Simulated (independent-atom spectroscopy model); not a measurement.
## X-ray reflectivity of Ru / GaAs

Simulated: specular X-ray reflectivity by Parratt recursion with Névot-Croce roughness and Henke factors; no beam divergence or background; θ is the grazing angle of incidence, not 2θ. Photon energy 6930.3 eV; layers from the top.

```
layer  density (g/cm³)  thickness (nm)  roughness of its top (nm)
   Ru            11.75            2.19                       0.73
 GaAs             5.32       substrate                       0.73
```

(θ (°), log₁₀ R): (0.100, -0.02), (0.150, -0.03), (0.200, -0.04), (0.250, -0.06), (0.300, -0.08), (0.350, -0.14), (0.400, -0.55), (0.450, -0.78), (0.500, -0.95), (0.550, -1.09), (0.600, -1.22), (0.650, -1.35), (0.700, -1.46), (0.750, -1.57), (0.800, -1.68), (0.850, -1.79), (0.900, -1.90), (0.950, -2.00), (1.000, -2.11), (1.050, -2.22), (1.100, -2.33), (1.150, -2.44), (1.200, -2.55), (1.250, -2.67), (1.300, -2.79), (1.350, -2.91), (1.400, -3.03), (1.450, -3.16), (1.500, -3.29), (1.550, -3.42), (1.600, -3.56), (1.650, -3.70), (1.700, -3.84), (1.750, -4.00), (1.800, -4.15), (1.850, -4.31), (1.900, -4.48), (1.950, -4.66), (2.000, -4.84), (2.050, -5.03), (2.100, -5.23), (2.150, -5.44), (2.200, -5.66), (2.250, -5.87), (2.300, -6.09), (2.350, -6.28), (2.400, -6.44), (2.450, -6.56), (2.500, -6.63), (2.550, -6.67)

The reflectivity stays below one half from 0.4° on. Away from its ends the grid shows no minima deeper than 0.02 in log₁₀ R, and log₁₀ R is -6.7 at 2.55°.
